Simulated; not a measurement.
Relaxed polymorphs of Hf. Level of theory: r2SCAN (plane waves to 500 eV, PAW, scalar-relativistic). One row is withheld; estimate it from its structure type, its coordination and the trend of the others.

```
structure                                                                coordination  E − E(first row) (eV/atom)  V (Å³/atom)
----------------------------------------------------------  -------------------------  --------------------------  -----------
P6₃/mmc, hP2, hcp (Mg type)                                 Hf 12 (anticuboctahedral)                        0.00        22.35
Fddd, oF8, AFLOW prototype A_oF8_70_a                                               –                        0.19        22.23
P6₃/mmc, hP4, AFLOW prototype A_hP4_194_ac (A3', as in La)                          –                        0.06        22.51
P6/mmm, hP3                                                                         –                        0.03        22.06
Fm-3m, cF4, fcc (Cu type)                                       Hf 12 (cuboctahedral)                         [?]          [?]
I4/mmm, tI2, AFLOW prototype A_tI2_139_a (A_a)                                      –                        0.18        22.17
Pa-3, cP8                                                                           –                        0.16        22.41
I-43d, cI16, AFLOW prototype A_cI16_220_c (as in Li)                                –                        0.11        22.42
```

Q: Fill in the missing entries.

A: 
- Fm-3m, cF4, fcc (Cu type), E − E(first row) (eV/atom): 0.09
- Fm-3m, cF4, fcc (Cu type), V (Å³/atom): 22.45

The withheld cell: Fm-3m (No. 225), cF4, fcc (Cu type); a = b = c = 4.478 Å, α = β = γ = 90.00°; Hf 4a (0.000, 0.000, 0.000). Coordination numbers (neighbours up to the widest gap in distance over summed covalent radii, below 1.35; n+m marks a second, longer set).

Probably no minimum, since a slightly shaken restart fell lower: I4/mmm, tI2, AFLOW prototype A_tI2_139_a (A_a) (by 0.18 eV/atom, to P6₃/mmc). Each run could gain symmetry but not lose that of its start, so entries can be saddle points. From databases, or of a type measured for this composition: P6₃/mmc, hP2, hcp (Mg type); Fm-3m, cF4, fcc (Cu type); the others are generated cells (placed on structure types, drawn at random, substituted or restacked) that were not matched to a known phase here, though P6/mmm, hP3 is the ω type, which Hf takes under high pressure. Energies are at zero temperature and pressure, without zero-point motion. No spin polarisation in the result.
